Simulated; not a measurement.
**MgTl under strains and displacements**

All numbers below come from DFT PBEsol, scalar-relativistic, plane waves, PAW.

Settings: cutoff 420 eV, Γ-centred mesh 10×10×10 on the computed 2-atom cell, Gaussian smearing of 0.10 eV; no spin polarisation.

Reference cell:

```yaml
crystal:
  lattice:
    - [3.63500, 0.00000, 0.00000]
    - [0.00000, 3.63500, 0.00000]
    - [0.00000, 0.00000, 3.63500]
  atoms:
    - { symbol: Mg, position: [0.00000, 0.00000, 0.00000] }
    - { symbol: Tl, position: [0.50000, 0.50000, 0.50000] }
```

Each variant moves atoms of this cell by the vectors given, if any (Å), and then applies a symmetric strain (tensor components, Cartesian axes). The reference cell isn't relaxed at this level. Energies are per atom at zero smearing, counted from the lowest variant. Pressure is positive in compression.

1. no strain; moves: Mg1 (-0.035, -0.012, -0.025)
2. strain (xx yy zz yz xz xy, %) -2.11 -1.29 -1.44 -0.22 0.11 -0.14; moves: Mg1 (0.021, 0.054, 0.015); Tl2 (-0.021, -0.054, -0.015)
3. no strain; moves: Mg1 (0.000, 0.225, 0.000)

```json
{"result": "A", "ΔE (meV/atom)": "20.5", "P (GPa)": "-0.04", "largest force (eV/Å)": "0.38"}
{"result": "B", "ΔE (meV/atom)": "9.8", "P (GPa)": "1.67", "largest force (eV/Å)": "0.25"}
{"result": "C", "ΔE (meV/atom)": "0.0", "P (GPa)": "-0.49", "largest force (eV/Å)": "0.08"}
```

(1) Which variant gave which result?

Spin–orbit coupling is left out, which can shift energies with elements as heavy as these.

## Answers

(1) A is 3, B is 2, C is 1. 

Cost: 3 timed runs behind this (PBEsol single point; inputs of 2 atoms) took 14 to 69 s of wall time each, on one thread (processor not recorded). Launch command: `dft run input.yaml --threads 1 --pin off --max-ram 1331MiB --backend cpu --events-out ev --progress --plain --runs-dir out`. The program was a development build.
